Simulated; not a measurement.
Consider the following.

MnPd:
```cif
data_Mn2Pd2
_chemical_formula_sum 'Pd2 Mn2'
_space_group_name_H-M_alt 'P 1'
_space_group_IT_number 1
_cell_length_a 4.31326
_cell_length_b 4.31326
_cell_length_c 4.31326
_cell_angle_alpha 60.000
_cell_angle_beta 60.000
_cell_angle_gamma 60.000
loop_
_space_group_symop_operation_xyz
  'x, y, z'
loop_
_atom_site_label
_atom_site_type_symbol
_atom_site_fract_x
_atom_site_fract_y
_atom_site_fract_z
_atom_site_occupancy
Pd1 Pd 0.75000 0.75000 0.75000 1
Mn1 Mn 0.00000 0.00000 0.00000 1
Pd2 Pd 0.25000 0.25000 0.25000 1
Mn2 Mn 0.50000 0.50000 0.50000 1
```
The run is spin-polarised.

This is the PBEsol-relaxed structure.

Question: All from PBEsol in a plane-wave PAW code, unless another level is named. Give the magnetic order.

Answer: antiferromagnetic.

Question: Next, the Bader charges?

Answer: Pd -0.72, Mn +0.72 e.

Space group Pm-3m (CsCl type). The workflow started from an entry of the Crystallography Open Database (COD), which files this formula under 2 space groups. Its standing as an ambient phase is unchecked. Symmetry was held in the PBEsol relaxation, as lowered by the spin order. At this level the phase is mechanically unstable. Magnetic state: antiferromagnetic, chosen from 4 collinear starts compared on coarse meshes (ties went to the first, and starts can fall back to one state), not a proven ground state. The volume moved by 39 % from the start of the relaxation.

Potentials: the later of the program's two PAW sets.
